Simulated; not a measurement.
With DFT-PBEsol with PAW potentials, Al$_{3}$GaN$_{4}$ in the trigonal phase (P3m1; Pearson symbol hP8) relaxes to a = 3.130 Å, c = 10.082 Å. Ga has 4 nearest neighbours from 1.93 Å (tetrahedral); N on 1b has 4 nearest neighbours from 1.90 Å (tetrahedral); Al on 1c has 4 nearest neighbours from 1.90 Å (tetrahedral); N on 1c has 4 nearest neighbours from 1.90 Å (tetrahedral). Its formation energy from the elements is -1236 meV/atom, with no fitted shifts.

The Kohn–Sham gap is 3.28 eV (direct). The valence maximum lies at Γ and the conduction minimum at Γ. HSE06 on the same cell gives 4.67 eV. Gap from PBEsol with spin–orbit coupling: 3.27 eV. Electrons at the band edge weigh 0.27 mₑ (isotropic).

An equation-of-state fit gives a bulk modulus of 198 GPa. The relaxed-ion elastic constants in GPa are C11 = 370, C12 = 134, C13 = 102, C14 = -1.3, C33 = 368, C44 = 104. The elastic constants imply a Debye temperature near 806 K. Perturbation theory gives ε∞ = 4.79 (xx = yy), 4.99 (zz). Letting the ions move raises it to ε0 = 8.64 (xx = yy), 10.0 (zz). Born charges are Ga +2.56, N -2.63 to -2.52, Al +2.54 to +2.65 e. The phonon dispersion is stable (no imaginary branch). Without the LO–TO term the highest mode at Γ lies at 806 cm⁻¹.

The start of the workflow was typed in or built on a structure type; neither database checked (COD, Materials Project) lists it. Its standing as an ambient phase is unchecked. The PBEsol relaxation kept the symmetry of its start. The references are the lowest solids computed at this level, not always the standard phases (solids in place of the gases). Scalar-relativistic: spin–orbit coupling is off unless named, which matters more the heavier the elements.

Potentials: the earlier of the program's two PAW sets. The files were generated under PBE; for other functionals the program regenerates the frozen cores, and for LDA and PBEsol the local potential too.
